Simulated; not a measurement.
input.yaml

```yaml
crystal:
  lattice:
    - [3.147, 0.0, 0.0]
    - [0.0, 3.147, 0.0]
    - [0.0, 0.0, 4.17]
  atoms:
    - { symbol: Zr, position: [0.5, 0.5, 0.5] }
    - { symbol: Hg, position: [0.0540006355, -0.1000095329, -0.0270191847] }
basis:
  ecutwfc: 420
kpoints:
  mp_grid: { grid: [12, 12, 10] }
hamiltonian:
  xc: pbe
scf:
  occupations: { method: gaussian, width: 0.1 }
output:
  forces: true
  stress: true
  eigenvalues: true
  populations: true
```

Launched with
```bash
dft run input.yaml --threads 1 --pin off --max-ram 1331MiB --backend cpu --events-out ev --progress --plain --runs-dir out
```

These are results of DFT PBE, scalar-relativistic, plane waves, PAW, not measurements.

Part of what the program printed, abridged:

```
Pseudopotentials: kind: paw
Pseudopotential: Zr, paw, valence charge 12, recommended cutoff 420 eV (normal)
Pseudopotential: Hg, paw, valence charge 20, recommended cutoff 420 eV (normal)
Functional definition: PBE
Crystal: 2 atoms, lattice volume = 41.298 Å³
Basis set: ecut = 420 eV, 821 PW (Γ), exchange–correlation on 48×48×60 points (8 copies of the dense FFT grid, shifted against one another)
Bands: 20, of which v1, the nominal top of the filled ones, is band 16 counted from 1 (15 counted from 0)
Symmetry: 1 space group operations
Space group: P1 (ITA 1), of the structure as read, at distance tolerance 3.5e-5 Å
k-points: 724 of 1440 (time reversal used)
Initial density: superposition of atomic densities (neutral atoms: chi_scale 0, normalization atom), corrected by the library's trained network
Initial wavefunctions: pseudopotential atomic-orbital guess
Functional: x = pbe(κ = 0.804, μ = 0.21951497), c = pbe(β = 0.06672455)
SCF iter   1: F=—  HF=-17997.386961 eV  |F-HF|=—  |Δ(HF+E_count)|=         —  Δρ=3.28e-3  dr2=3.96e-3  ethr=1.77e-3  ⟨swp⟩=4.1  Hψ=55418  notcnv=0
SCF iter   2: F=—  HF=-17997.387749 eV  |F-HF|=—  |Δ(HF+E_count)|=   7.87e-4  Δρ=1.96e-3  dr2=1.52e-3  ethr=1.24e-5  ⟨swp⟩=2.0  Hψ=21859  notcnv=0
SCF iter   3: F=—  HF=-17997.387651 eV  |F-HF|=—  |Δ(HF+E_count)|=   9.74e-5  Δρ=2.60e-4  dr2=2.30e-5  ethr=4.75e-6  ⟨swp⟩=2.0  Hψ=16642  notcnv=0
SCF iter   4: F=—  HF=-17997.387651 eV  |F-HF|=—  |Δ(HF+E_count)|=   3.62e-7  Δρ=7.05e-5  dr2=2.89e-6  ethr=7.20e-8  ⟨swp⟩=2.1  Hψ=21305  notcnv=0
SCF iter   5: F=—  HF=-17997.387651 eV  |F-HF|=—  |Δ(HF+E_count)|=   2.65e-7  Δρ=2.07e-5  dr2=1.86e-7  ethr=9.02e-9  ⟨swp⟩=2.4  Hψ=21503  notcnv=0
SCF iter   6: F=-17997.387651 eV  HF=-17997.387651 eV  |F-HF|=5.83e-9  |Δ(HF+E_count)|=   4.44e-9  Δρ=6.10e-6  dr2=1.61e-8  ethr=3.13e-10  ⟨swp⟩=4.1  Hψ=48522  notcnv=0
SCF 1 converged in 6 iterations: F = -17997.387651 eV  dr2 = 1.61e-8
SCF converged after 6 iterations
Free energy (F): -17997.387651 eV
Harris-Foulkes:  -17997.387651 eV  (|F-HF|=5.83e-9)
Internal energy: -17997.378456 eV  (E = F + TS)
E sigma→0 (E₀):  -17997.383053 eV
Entropy (-TS):   -0.009195 eV (-4.597 meV/atom)
Fermi energy:    16.958488 eV
--- Per-component energies (eV) ---
  E_band       = -421.664681
  E_kinetic    = 939.832680
  E_local      = -3097.950894  (includes V_loc(G=0)·N_el)
  E_nonlocal   = 149.271615
  E_hartree    = 1281.435111
  E_xc         = -384.756586
  E_vxc        = -456.955845  (∫ρ·V_xc dr)
  E_paw        = -12896.485588  (= ΣΔE_a)
  E_vpaw       = -518.728700  (= ΣTr[D̂ρ^β])
  E_aug_tail   = 0.000951  (compensation charges beyond the density's cutoff)
  E_ewald      = -3988.725746
  E_smearing   = -0.009195  (= −TS)
--- Forces (eV/Å), atoms counted from 1 ---
  atom   1  Zr     0.69075441    -1.15168479    -0.85283490
  atom   2  Hg    -0.69075758     1.15168411     0.85296730
--- Stress (GPa, compression-positive) ---
        8.055410      -1.702836      -1.683840
       -1.702836       6.744368       2.647550
       -1.683841       2.647550      10.783152
  P = ⅓ Tr σ = 8.5276 GPa (85.276 kbar)
--- Band table (eV; the first three rows and the last of 724) ---
  k-point 0: bands = ["-98.5355", "-46.9779", "-46.9348", "-46.9140", "-31.9440", "-10.1193", "-9.6533", "-9.6313", "8.0794", "8.6125", "8.9382", "9.6703", "9.7985", "10.2020", "15.9711", "16.3043", "18.7187", "20.0592", "20.3391", "21.2135"]
  k-point 1: bands = ["-98.5355", "-46.9779", "-46.9348", "-46.9140", "-31.9437", "-10.1254", "-9.6534", "-9.6311", "8.1577", "8.6166", "9.0024", "9.6806", "9.7975", "10.2019", "15.9084", "16.0722", "18.6086", "19.9629", "20.1455", "21.2161"]
  k-point 2: bands = ["-98.5355", "-46.9780", "-46.9348", "-46.9140", "-31.9430", "-10.1412", "-9.6536", "-9.6308", "8.3485", "8.6270", "9.2238", "9.7075", "9.7933", "10.2014", "15.1964", "15.9756", "18.4421", "19.6958", "19.7627", "21.2177"]
  k-point 723: bands = ["-98.5344", "-46.9812", "-46.9524", "-46.9365", "-31.8268", "-10.1881", "-10.1630", "-10.0185", "8.8799", "9.1765", "9.2454", "9.9412", "10.7854", "14.2888", "14.7035", "14.8848", "17.2403", "19.8776", "22.6884", "22.7342"]
--- Löwdin populations: 2 sites ---
  site symbol q [e]
     0     Zr     12.4224
     1     Hg     19.0531
  spilling = 0.016388 (of n_electrons = 32.000000)
```

The calculation finished and met its thresholds.

Spin–orbit coupling is left out, which can shift energies with elements as heavy as these.

Cost: the PBE single point behind this (2 atoms in its input) took 54 s of wall time on one thread (processor not recorded). The program was a development build.
